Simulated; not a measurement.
**Will it converge? CrO2**

System: CrO2, the coordinates of a database entry, unrelaxed (space group P4_2/mnm); the cell holds 6 atoms. Forces or pressure are large there, so the entry is far from the computed equilibrium and may be faulty or of a sample under other conditions, or the chosen U doesn't suit it. Source: COD entry 9007540; the sample's temperature and pressure aren't taken into account, and it need not be the stable phase.

```
Cr O
1.0
     4.42100    0.00000    0.00000
     0.00000    4.42100    0.00000
     0.00000    0.00000    2.91700
Cr O
2 4
Cartesian
  0.0000 0.0000 0.0000
  2.2105 2.2105 1.4585
  1.3307 1.3307 0.0000
  0.8798 3.5412 1.4585
  3.0903 3.0903 0.0000
  3.5412 0.8798 1.4585
```

Atoms are numbered from 1 in the order listed.

All numbers below come from DFT, r2SCAN+U, PAW, plane waves, scalar-relativistic.

* Hubbard term (Dudarev form): U − J = 3.7 eV on Cr d, on Löwdin-orthonormalised all-electron atomic orbitals
* Plane-wave cutoff: 500 eV
* k-point mesh: 5×5×7 (Γ-centred)
* Occupations: Fermi–Dirac smearing, 0.02 eV
* Valence electrons: 52
* Spin: collinear, starting moments Cr1 3.00, Cr2 -3.00 μB

The total moment includes the space between the atomic spheres.

The starting density is a sum of atomic densities. β is the mixing step of the charge; the magnetisation has a step of its own, which the program sets unless it is named.

A static U favours moments and orbital order; the result depends on U and need not be the measured state. Only one magnetic start was run, with no search, so the state need not be the lowest.

Default run: converged in 17 iterations, antiferromagnetic, site moments Cr1 2.04, Cr2 -2.04 μB, total 0.00 μB per cell, a gap of 0.12 eV on the k-mesh. The search for lower states is off, and runs that name a mixer don't switch to direct minimisation.

Task: Outcome with linear mixing, β 0.05, no preconditioner (limit 60 iterations)?

Result: Not converged after 60 iterations. 

Task: Outcome with misspelt key scf.mixing.betta?

Result: Input refused. YAML parse error: error: line 26 column 13: unknown field `betta`, expected one of algorithm, preconditioner, beta, beta_mag, beta_mag_transverse, tau, ndim, q_tf, eps_inf, rho_ref, vacuum_switching, restart, globalisation, spin_hold, negative_modes [...]

Task: Outcome with 1 band beyond the filled ones (limit 60 iterations)?

Result: Converged in 17 iterations: the same free energy.

Task: What happens with linear mixing, β 0.3, no preconditioner (limit 60 iterations)?

Result: Not converged after 60 iterations. 

The run was started with:
```sh
dft run input.yaml --threads 2 --pin off --max-ram 5120MiB --backend cpu --events-out ev --progress --plain --runs-dir out
```

Machine: 2 threads of Intel(R) Xeon(R) Platinum 8488C (Sapphire Rapids) (shared host).

Task: About how long does the default run take there, and how much memory does it need?

Result: 14 s, 0.71 GiB (17 iterations, 36 k-points after symmetry).
